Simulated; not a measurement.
YN:
```xyz
2
Lattice="0.0000 2.4530 2.4530 2.4530 0.0000 2.4530 2.4530 2.4530 0.0000" Properties=species:S:1:pos:R:3 pbc="T T T"
Y      2.4530     2.4530     2.4530
N      0.0000     0.0000     0.0000
```

Relaxed with PBE.

**Question.** Give the optical modes at the zone centre with their infrared activity from DFPT, the unnamed program at the PBE level (PAW).

**Answer.** Transverse frequencies, without the LO–TO term; a row sums one degenerate level.

```tsv
ω (cm⁻¹)	degeneracy	IR ((D/Å)²/amu)	activity	symmetry
160	3	118.16	IR	T1u
```

**Question.** How high does the top mode go among those that the LO–TO term moves?

**Answer.** 499 cm⁻¹ for q along x.

Space group Fm-3m (rock salt). The PBE relaxation kept the symmetry of its start; phonons on a q-mesh show no instability. No spin polarisation was allowed.

Potentials: the later of the program's two PAW sets.
